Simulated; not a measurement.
The cell whose phonons are given is a generated cell of Ti: the first start was made by placing the elements on the sites of a structure type, and the end was not matched to a known phase here, so it may be hypothetical. Known forms of Ti include space group No. 194.

Phonons of a relaxed structure of Ti by density-functional perturbation theory (low response-accuracy setting, no LO–TO term) at Γ and zone-boundary points with q components 0 or ½ of the primitive reciprocal vectors. Level of theory: r2SCAN (plane waves to 500 eV, PAW, scalar-relativistic). Γ-centred k-mesh 20×20×20, Fermi–Dirac smearing 0.05 eV. The values are rounded to 5 cm⁻¹; in metals and narrow-gap cells they move by 10 % and more with mesh and smearing.

```xyz
1
Lattice="-1.6958 1.6958 1.4967 1.6958 -1.6958 1.4967 1.6958 1.6958 -1.4967" Properties=species:S:1:pos:R:3 pbc="T T T"
Ti     0.0000     0.0000     0.0000
```

Space group I4/mmm (No. 139), AFLOW prototype A_tI2_139_a (A_a).

```tsv
q	wavenumbers (cm⁻¹; i marks imaginary)
Γ	0 (×3)
N (½, 0, 0)	130i, 130, 195
X (½, ½, 0)	160i, 95, 100
M (½, ½, ½)	220 (×2), 230
```

Question: What do these wavenumbers say about the structure?

Answer: It is dynamically unstable: imaginary modes at N (½, 0, 0) (130i cm⁻¹), X (½, ½, 0) (160i cm⁻¹).

No spin polarisation in the result.
